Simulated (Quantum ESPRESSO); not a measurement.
K3GaF6, space group I4/mmm (No. 139):

```
GaK3F6
1.0
    0.00000     4.30555     4.43602
    4.30555     0.00000     4.43602
    4.30555     4.30555     0.00000
K Ga F
3 1 6
Direct
  0.25000   0.25000   0.25000
  0.75000   0.75000   0.75000
  0.50000   0.50000   0.50000
  0.00000   0.00000   0.00000
  0.77987   0.22013   0.22013
  0.22013   0.77987   0.77987
  0.22013   0.77987   0.22013
  0.77987   0.22013   0.77987
  0.21789   0.21789   0.78211
  0.78211   0.78211   0.21789
```
The cell was made here from a computed Materials Project entry: strained by +2 % along the cube axis and by -1 % across it, atoms relaxed (PBE without dispersion, pw.x of a modified build of Quantum ESPRESSO, symmetry kept). The parent is K3GaF6 in Fm-3m; whether this form has been observed was not checked. Stability against distortions was not tested.

```csv
site,Wyckoff letter,site symmetry
K1,d,-4m2
K2,b,4/mmm
Ga,a,4/mmm
F1,h,m2m
F2,e,4mm
```

Cores are frozen. Against all-electron runs on small test molecules, this scheme's |Vzz| missed by +10 % on K, −8 % on Ga, −6 to +4 % (−29 % in KF) on F.

Problem. Where does symmetry force the field gradient to vanish or to be axial, and what does a PBE PAW density (pw.x of Quantum ESPRESSO, JTH datasets) with the all-electron reconstruction of Petrilli and co-workers give?

Solution. 
```tsv
site	by symmetry	Vzz (a.u.)	η_Q
K1	axial, η = 0 (an axis of order 3 or more)	under 0.02	–
K2	axial, η = 0 (an axis of order 3 or more)	0.135	0.00
Ga	axial, η = 0 (an axis of order 3 or more)	0.188	0.00
F1	η is free	0.791	0.04
F2	axial, η = 0 (an axis of order 3 or more)	0.768	0.00
```
